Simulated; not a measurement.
K2GeF6:
```
CELL_PARAMETERS angstrom
      5.61027     0.00000     0.00000
     -2.80514     4.85864     0.00000
      0.00000     0.00000     4.61367
ATOMIC_POSITIONS crystal
  K  0.33333 0.66667 0.70092
  K  0.66667 0.33333 0.29908
  Ge 0.00000 0.00000 0.00000
  F  0.84613 0.15387 0.78050
  F  0.15387 0.84613 0.21950
  F  0.84613 0.69227 0.78050
  F  0.15387 0.30773 0.21950
  F  0.30773 0.15387 0.78050
  F  0.69227 0.84613 0.21950
```

Relaxed with r²SCAN. DFT-r²SCAN with PAW potentials gives a gap of 7.27 eV.

Task: What gap does HSE06 give on the same cell (PAW)?

Result: 8.74 eV, 1.47 eV more. The hybrid was solved on a coarser mesh and at special points; its gap is the smallest among all of these.

| k | v1 r²SCAN | c1 r²SCAN | v1 HSE06 | c1 HSE06 |
|---|---|---|---|---|
| Γ | -0.02 | 7.27 | -0.02 | 8.74 |
| A | -0.02 | 8.35 | ___ | ___ |
| K | -0.17 | 8.70 | ___ | ___ |
| H | -0.14 | 8.93 | ___ | ___ |
| M | -0.04 | 8.53 | -0.04 | 10.13 |
| L | -0.04 | 8.86 | ___ | ___ |

Task: Top valence (v1) and lowest conduction level (c1) in eV from each method's valence maximum (which need not be a listed point): supply the withheld HSE06 values.

Result: 
- K, v1 HSE06: -0.18
- K, c1 HSE06: 10.33
- H, v1 HSE06: -0.15
- H, c1 HSE06: 10.59
- L, v1 HSE06: -0.04
- L, c1 HSE06: 10.51
- A, v1 HSE06: -0.02
- A, c1 HSE06: 9.95

Cost on shared cores: the r²SCAN run (SCF on a 6×6×6 mesh, then bands and DOS) very roughly 2.7 core-minutes, the HSE06 run (SCF on 4×4×4, then a few points) around 4 core-minutes (rough); the tasks are unlike.

Space group P-3m1. The first step of the workflow began from a Materials Project structure, measured or hypothetical; the Crystallography Open Database files this formula in space group No. 164, but the cells were not matched. Whether it is the stable phase at ambient conditions was not checked. The r²SCAN relaxation kept the symmetry of its start; its stability against distortions is not shown here. Spin–orbit coupling is left out wherever it is not named.

Potentials: the later of the program's two PAW sets.
